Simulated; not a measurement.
The cell whose phonons are given is a generated cell of Sn: the first start was made by placing the elements on the sites of a structure type, and the end was not matched to a known phase here, so it may be hypothetical. Known forms of Sn include space group No. 141, 227.

Phonons of a relaxed structure of Sn by density-functional perturbation theory (low response-accuracy setting, no LO–TO term) at Γ and zone-boundary points with q components 0 or ½ of the primitive reciprocal vectors. The numbers are results of r2SCAN (plane waves to 500 eV, PAW, scalar-relativistic), not measurements. Γ-centred k-mesh 14×14×12, Fermi–Dirac smearing 0.05 eV. The values are rounded to 5 cm⁻¹; in metals and narrow-gap cells they move by 10 % and more with mesh and smearing.

```xyz
1
Lattice="3.2327 0.0000 0.0000 -1.6163 2.7996 0.0000 0.0000 0.0000 3.0486" Properties=species:S:1:pos:R:3 pbc="T T T"
Sn     0.0000     0.0000     1.5243
```

Space group P6/mmm (No. 191), AFLOW prototype A_hP1_191_a (A_f, as in Sn).

Task: Is this structure dynamically stable at those wavevectors?

Result: No instability shows at these points (nothing beyond 15i cm⁻¹, the threshold used here). Other wavevectors were not sampled, so this does not prove stability.

Task: Give the phonon wavenumbers.

Result: 
| q | wavenumbers (cm⁻¹; i marks imaginary) |
|---|---|
| Γ | 0 (×3) |
| M (½, 0, 0) | 35, 35 (distinct modes, equal only after rounding), 120 |
| A (0, 0, ½) | 35 (×2), 150 |
| L (½, 0, ½) | 10, 85, 125 |

The lowest mode at L is so close to zero that another mesh or smearing could turn it imaginary, so stability there is not settled.

No spin polarisation in the result.
